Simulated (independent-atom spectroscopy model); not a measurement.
**X-ray reflectivity of Cr / Si₃N₄ / MoSe₂ / B₄C / SiO₂**

Calculated: specular X-ray reflectivity by Parratt recursion with Névot-Croce roughness and Henke factors; no beam divergence or background; θ is the grazing angle of incidence, not 2θ. Photon energy 8047.8 eV; layers from the top.

```
layer  density (g/cm³)  thickness (nm)  roughness of its top (nm)
   Cr             6.53            2.11                        0.5
Si₃N₄             3.13            26.4                        0.7
MoSe₂             6.72            2.57                       0.28
  B₄C              2.4            12.8                       0.86
 SiO₂              2.2       substrate                       0.86
```

(θ (°), log₁₀ R): (0.070, -0.02), (0.090, -0.02), (0.110, -0.03), (0.130, -0.03), (0.150, -0.04), (0.170, -0.05), (0.190, -0.05), (0.210, -0.07), (0.230, -0.08), (0.250, -0.12), (0.270, -0.32), (0.290, -1.34), (0.310, -0.60), (0.330, -0.69), (0.350, -1.22), (0.370, -2.24), (0.390, -1.21), (0.410, -0.99), (0.430, -1.07), (0.450, -1.41), (0.470, -2.31), (0.490, -2.18), (0.510, -1.54), (0.530, -1.36), (0.550, -1.40), (0.570, -1.65), (0.590, -2.22), (0.610, -3.11), (0.630, -2.15), (0.650, -1.78), (0.670, -1.69), (0.690, -1.77), (0.710, -2.06), (0.730, -2.69), (0.750, -3.26), (0.770, -2.43), (0.790, -2.10), (0.810, -2.02), (0.830, -2.10), (0.850, -2.36), (0.870, -2.90), (0.890, -3.56), (0.910, -2.85), (0.930, -2.48), (0.950, -2.36), (0.970, -2.40), (0.990, -2.60), (1.010, -3.02), (1.030, -3.71), (1.050, -3.36)

The reflectivity stays below one half from 0.27° on. Away from its ends the grid shows 7 minima deeper than 0.02 in log₁₀ R, and log₁₀ R is -3.4 at 1.05°.
